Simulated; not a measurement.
LiNbO3 in space group R3c (No. 161; Li on 6a, Nb on 6a, O on 18b) under volume change, plane-wave PAW r²SCAN, shape and atoms relaxed at each volume.

| V (Å³/atom) | E − E(relaxed) (meV/atom) | P (GPa) | gap on the k-mesh (eV) |
|---|---|---|---|
| 9.628 | 37.5 | 13.75 | 4.12 |
| 9.945 | 15.7 | 8.41 | 4.08 |
| 10.262 | 3.7 | 3.84 | 4.05 |
| 10.580 | 0.0 | -0.02 | 4.02 |
| 10.897 | 3.2 | -3.16 | 4.00 |
| 11.215 | 12.1 | -5.65 | 3.97 |
| 11.532 | 25.2 | -7.48 | 3.95 |

Problem. What does a third-order Birch–Murnaghan fit give for V₀, B₀ and B′?

Solution. V₀ = 10.58 Å³/atom, B₀ = 112 GPa, B′ = 5.6.

Problem. How does the gap respond to pressure near equilibrium?

Solution. dE_g/d ln V ≈ -0.9 eV, so dE_g/dP = −(dE_g/d ln V)/B₀ ≈ 8.1 meV/GPa (for the gap sampled on this mesh).

The r²SCAN relaxation kept the symmetry of its start. The run is not spin-polarised. Spin–orbit coupling is left out wherever it is not named.

Potentials: the later of the program's two PAW sets.
